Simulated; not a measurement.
## SiGe: zone-centre modes at 3 GPa

Method: DFT PBE, scalar-relativistic, plane waves, PAW. Cutoff 420 eV, 12×12×6 k-points (Γ-centred), fixed occupations. No spin polarisation. Phonons by linear response, acoustic sum rule imposed.

The cell, relaxed at 3 GPa:
```
CELL_PARAMETERS angstrom
3.89366 0.00000 0.00000
-1.94683 3.37201 0.00000
0.00000 0.00000 6.43417
ATOMIC_POSITIONS crystal
Si 0.66667 0.33333 0.87447
Si 0.33333 0.66667 0.37447
Ge 0.66667 0.33333 0.50053
Ge 0.33333 0.66667 0.00053
```

The run warned that the force constants aren't converged on this k mesh, so the frequencies and all that is formed from them are rough.

Optical modes at Γ; i marks an imaginary frequency:
```json
{"frequency (cm⁻¹)": "67", "degeneracy": "2", "IR intensity of the level ((D/Å)²/amu)": "0.00"}
{"frequency (cm⁻¹)": "234", "degeneracy": "1", "IR intensity of the level ((D/Å)²/amu)": "0.00"}
{"frequency (cm⁻¹)": "390", "degeneracy": "1", "IR intensity of the level ((D/Å)²/amu)": "0.00"}
{"frequency (cm⁻¹)": "399", "degeneracy": "2", "IR intensity of the level ((D/Å)²/amu)": "0.00"}
{"frequency (cm⁻¹)": "410", "degeneracy": "2", "IR intensity of the level ((D/Å)²/amu)": "0.05"}
{"frequency (cm⁻¹)": "410", "degeneracy": "1", "IR intensity of the level ((D/Å)²/amu)": "0.03"}
```

All 9 optical modes at Γ are real: no displacement of atoms at fixed cell lowers the energy to second order. Strains and modes at other wave vectors aren't tested by this run.

Whether SiGe exists in this form wasn't checked.

Cost: 1 run of about 3.6 core-minutes, on AMD EPYC 9R45 (Zen 5) (shared hosts).